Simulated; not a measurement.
SrZrO3:
```cif
data_O6Sr2Zr2
_chemical_formula_sum 'Sr2 Zr2 O6'
_space_group_name_H-M_alt 'P 1'
_space_group_IT_number 1
_cell_length_a 5.78014
_cell_length_b 5.78014
_cell_length_c 5.78014
_cell_angle_alpha 60.292
_cell_angle_beta 60.292
_cell_angle_gamma 60.292
loop_
_space_group_symop_operation_xyz
  'x, y, z'
loop_
_atom_site_label
_atom_site_type_symbol
_atom_site_fract_x
_atom_site_fract_y
_atom_site_fract_z
_atom_site_occupancy
Sr1 Sr 0.26698 0.26698 0.26698 1
Sr2 Sr 0.76698 0.76698 0.76698 1
Zr1 Zr 0.01163 0.01163 0.01163 1
Zr2 Zr 0.51163 0.51163 0.51163 1
O1 O 0.75301 0.18927 0.32939 1
O2 O 0.32939 0.75301 0.18927 1
O3 O 0.18927 0.32939 0.75301 1
O4 O 0.82939 0.68927 0.25301 1
O5 O 0.25301 0.82939 0.68927 1
O6 O 0.68927 0.25301 0.82939 1
```

Relaxed with PBEsol.

Task: Decompose the optical modes at the zone centre into irreducible representations, and say which are infrared and Raman allowed.

Result: Point group 3m: Γ_opt = 4A1 + 5A2 + 9E. Infrared: A1, E. Raman: A1, E.

Task: Assign frequencies (DFPT, PBEsol in a plane-wave PAW code; without the LO–TO term).

Result: E 19, A1 53, A2 87, E 126, E 165, E 192, A1 208, E 231, A1 263, A2 276, E 320, A2 322, A2 355, E 397, A1 488, E 513, E 551, A2 789 cm⁻¹.

Space group R3c. The start of the workflow was typed in or built on a structure type; neither database checked (COD, Materials Project) lists it. COD files the formula under space group No. 62, 63, 221, so this cell is another polymorph or a model. Its standing as an ambient phase is unchecked. Symmetry was held in the PBEsol relaxation; phonons on a q-mesh show no instability. No spin polarisation was allowed.

Potentials: the earlier of the program's two PAW sets. The files were generated under PBE; for other functionals the program regenerates the frozen cores, and for LDA and PBEsol the local potential too.
